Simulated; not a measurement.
# A decomposition energy, worked out: CdSe3S

These are results of DFT PBE, scalar-relativistic, plane waves, PAW, not measurements. Settings: cutoff 420 eV, Γ-centred meshes spaced at most about 0.3 Å⁻¹, and about 0.25 Å⁻¹ or finer for metals (2π included), Gaussian smearing. No spin polarisation.

The zero of energy is the elements' standard structures at the same level; no fitted shifts are applied.

These are static total energies at zero pressure. The reference forms of S and Se are held partly by dispersion forces, which this level lacks.

A trial structure of CdSe3S (reached from: RbSeBr3 type (P4mm); relaxed: space group P4mm (No. 99), a = 4.934 Å, c = 5.830 Å) has a formation energy of 0.228 eV/atom. At its composition the lowest mixture among the elements and 6 reference phases computed alike (others may be missing) consists of these:

| phase | source | ΔE_f (eV/atom) |
| --- | --- | --- |
| Se (solid) | element | 0.000 |
| CdS (P6_3mc) | COD | -0.660 |

Question: Write the balanced decomposition and find its energy per atom, per formula unit and per mole of formula units.

Answer: Balancing Cd, Se and S gives CdSe3S → 3 Se + CdS. The left side holds 5 atoms, and the products take 3/5 (Se) and 2/5 (CdS) of them. The mixture therefore lies at 3/5 × (0.000) + 2/5 × (-0.660) = -0.264 eV/atom. The reaction energy is -0.264 − (0.228) = -0.492 eV/atom. Times 5 atoms that is -2.460 eV per CdSe3S, and times 96.485 it is -237 kJ per mole of CdSe3S. Decomposition is downhill, so the trial structure is unstable against this mixture.
